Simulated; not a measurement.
AlBN₂:
```
AlBN2
1.0
   -2.04375     2.04375     3.80859
    2.04375    -2.04375     3.80859
    2.04375     2.04375    -3.80859
Al B N
2 2 4
Cartesian
  0.00000   2.04375   1.90429
  0.00000   0.00000   0.00000
  2.04375   0.00000   1.90429
  0.00000   0.00000   3.80859
  1.02188   1.25427  -0.95215
 -0.78949   1.02188   4.76073
  1.02188   0.78949   2.85644
  2.83324   1.02188   0.95215
```

Relaxed with PBEsol.

Q: Give the optical modes at the zone centre with their infrared activity from DFPT, DFT-PBEsol with PAW potentials.

A: Transverse frequencies, without the LO–TO term; a row sums one degenerate level.

```
ω (cm⁻¹)  degeneracy  IR ((D/Å)²/amu)     activity  symmetry
--------  ----------  ---------------  -----------  --------
403                2             0.00  IR-inactive         E
447                1            12.80           IR        B2
455                1             0.00  IR-inactive        B1
561                2            31.52           IR         E
690                2             0.85           IR         E
725                1             0.00  IR-inactive        A2
729                1             0.00  IR-inactive        A1
735                2             2.20           IR         E
760                2             3.64           IR         E
768                1            60.50           IR        B2
806                1             0.00  IR-inactive        A2
817                1             0.51           IR        B2
822                1             0.00  IR-inactive        B1
867                2            95.41           IR         E
869                1             0.00  IR-inactive        B1
```

Q: How high does the top mode go among those that the LO–TO term moves?

A: 1072 cm⁻¹ for q along x, 1072 cm⁻¹ for q along y, 1026 cm⁻¹ for q along z.

Space group I-42d (chalcopyrite). The start of the workflow was typed in or built on a structure type; neither database checked (COD, Materials Project) lists it. Its standing as an ambient phase is unchecked. Symmetry was held in the PBEsol relaxation; of distortions, only those at the zone centre were tested.

Potentials: the earlier of the program's two PAW sets. The files were generated under PBE; for other functionals the program regenerates the frozen cores, and for LDA and PBEsol the local potential too.
